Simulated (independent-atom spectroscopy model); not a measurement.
Calculated for a thin film: kinematic factor at the mean atomic weight, Rutherford cross section in the laboratory frame with L'Ecuyer screening, area = atoms × cross section. Energy loss, isotope splitting and nuclear resonances are left out, resolution is ideal, and atoms about as light as the ion give no peak. Conditions: 2 MeV ⁴He ions, scattering angle 160°.

Question: Which composition gives this spectrum?

```tsv
energy (keV)	relative intensity
742	25.5
1011	68.4
1514	100.0
```

In this model the signal per atom, relative to the largest, is 0.0849 for the peak at 742, 0.171 for the peak at 1011, 1.00 for the peak at 1514.

A. NaFeO₃
B. Na₄FeO₄
C. Na₂FeO₄
D. Na₄FeO₃

Answer: D. Assignments: 742 O, 1011 Na, 1514 Fe. Intensity over signal per atom gives O 25.5/0.0849 ≈ 300, Na 68.4/0.171 ≈ 400, Fe 100.0/1.00 ≈ 100, in the ratio 3 : 4 : 1.
